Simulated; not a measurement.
K$_{3}$GaF$_{6}$ in space group Fm-3m (No. 225; K on 8c, K on 4b, Ga on 4a, F on 24e) at seven volumes, r²SCAN in a plane-wave PAW code, atoms relaxed at each in a fixed cubic cell. One row is withheld.

```csv
V (Å³/atom),P (GPa),gap on the k-mesh (eV)
14.960,5.44,7.51
15.453,?,?
15.946,1.47,7.14
16.439,-0.01,6.97
16.932,-1.21,6.81
17.426,-2.19,6.67
17.919,-2.98,6.53
```

Problem. Fit the shown pressures and predict the withheld one.

Solution. P = (3/2)B₀(x^(7/2) − x^(5/2))[1 + (3/4)(B′ − 4)(x − 1)] with x = (V₀/V)^(2/3). Least squares on the six rows gives V₀ = 16.437 Å³/atom, B₀ = 44.2 GPa, B′ = 5.70. At V = 15.453, x = 1.0420 and P = 3.25 GPa. The run itself gave 3.26 GPa.

Problem. Do the same for the gap.

Solution. A parabola in y = ln(V/V₀) gives E_g = 6.97 + (-5.4)y + (3)y² eV; at y = -0.0617 that is 7.32 eV. The run gave 7.32 eV.

The workflow started from a Materials Project entry (that database holds measured and hypothetical structures alike); the Crystallography Open Database files this formula in space group No. 225, but the cells were not matched. Whether it is the stable phase at ambient conditions was not checked. The r²SCAN relaxation kept the symmetry of its start; its stability against distortions is not shown here. Scalar-relativistic: spin–orbit coupling is off unless named, which matters more the heavier the elements.

Potentials: the later of the program's two PAW sets.
